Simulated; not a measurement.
## Relaxation of NbTl2

Level of theory: DFT PBE, scalar-relativistic, plane waves, PAW. Settings: 420 eV cutoff, 9×9×14 k-mesh, Gaussian smearing of 0.10 eV, no spin polarisation.

What was changed in NbB2: B → Tl on all its sites, cell and atoms relaxed.

Spin–orbit coupling is left out, which can shift energies with elements as heavy as these.

Command:

```bash
dft run input.yaml --threads 1 --pin off --max-ram 1331MiB --backend cpu --events-out ev --progress --plain --runs-dir out
```

Input:

```yaml
crystal:
  lattice:
    - [5.1566199158, 0.0, 0.0]
    - [-2.5783099579, 4.4657638448, 0.0]
    - [0.0, 0.0, 2.9860588381]
  atoms:
    - { symbol: Nb, position: [0.0, 0.0, 0.0] }
    - { symbol: Tl, position: [0.3333333333, 0.6666666667, 0.5] }
    - { symbol: Tl, position: [0.6666666667, 0.3333333333, 0.5] }
basis:
  ecutwfc: 420
kpoints:
  mp_grid: { grid: [9, 9, 14] }
hamiltonian:
  xc: pbe
scf:
  occupations: { method: gaussian, width: 0.1 }
output:
  forces: true
  stress: true
  eigenvalues: true
relax:
  adjacent_minimum: "off"
  f_tol: 0.01
  max_steps: 60
  cell: { stress_tol: 0.1 }
```

F is the free energy. Steps run on the plane waves of an earlier cell, but the last one, and at times one on the way, on a freshly chosen basis, so a repeated geometry can differ a little in energy.

Steps:

| step | F − F(1) (eV) | largest force component (eV/Å) | V (Å³/atom) | P (GPa) |
| --- | --- | --- | --- | --- |
| 1 | 0.0000 | 0.000 | 22.921 | 0.08 |
| 2 | -0.0007 | 0.000 | 22.971 | 0.04 |
| 3 | -0.0007 | 0.000 | 22.984 | -0.03 |
| 4 | -0.0008 | 0.000 | 22.984 | -0.03 |

Relaxed structure:

```yaml
crystal:
  lattice:
    - [5.17224, 0.00000, 0.00000]
    - [-2.58612, 4.47929, 0.00000]
    - [0.00000, 0.00000, 2.97614]
  atoms:
    - { symbol: Nb, position: [0.00000, 0.00000, 0.00000] }
    - { symbol: Tl, position: [0.33333, 0.66667, 0.50000] }
    - { symbol: Tl, position: [0.66667, 0.33333, 0.50000] }
```

Symmetry: P6/mmm, No. 191, hexagonal system. Conventional cell: a = 5.172 Å, b = 5.172 Å, c = 2.976 Å, α = 90.00°, β = 90.00°, γ = 120.00°. Around Nb (site symmetry 6/mmm) lie 2 Nb at 2.98 Å and 12 Tl at 3.34 Å. Tl (site symmetry -6m2) has 5 Tl at 2.98 to 2.99 Å and 6 Nb at 3.34 Å as nearest neighbours.

The run converged. The run took of the order of 16 core-seconds.